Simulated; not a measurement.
LiAg:
```xyz
2
Lattice="3.1773 0.0000 0.0000 0.0000 3.1773 0.0000 0.0000 0.0000 3.1773" Properties=species:S:1:pos:R:3 pbc="T T T"
Li     1.5887     1.5887     1.5887
Ag     0.0000     0.0000     0.0000
```

Relaxed with PBE. Special points in fractions of this cell's reciprocal vectors: Γ (0.000, 0.000, 0.000); X (0.000, 0.500, 0.000); M (0.500, 0.500, 0.000); R (0.500, 0.500, 0.500).

List the band energies nearest the Fermi level at these points for PBE in a plane-wave PAW code.

In eV from the Fermi level; about four levels below and three above (degenerate sets whole), none deeper than 8.9 eV; points with the same levels are listed once.

```csv
k,below,above
Γ,-5.30 -5.30 -3.93 -3.93 -3.93,6.77 6.77 6.77
X,-4.45 -4.45 -3.89 -1.69 -1.36,11.29 11.29 11.37
M,-4.94 -4.32 -4.32 -3.48,0.11 0.11 2.32
R,-5.31 -5.31 -5.31 -3.45 -3.45,4.30 4.30 4.30
```

Space group Pm-3m (CsCl type). The first step of the workflow began from a Materials Project structure, measured or hypothetical; the Crystallography Open Database files this formula in space group No. 221, but the cells were not matched. Whether it is the stable phase at ambient conditions was not checked. The PBE relaxation kept the symmetry of its start; its stability against distortions is not shown here. The run is not spin-polarised. Scalar-relativistic: spin–orbit coupling is off unless named, which matters more the heavier the elements.

Potentials: the later of the program's two PAW sets.
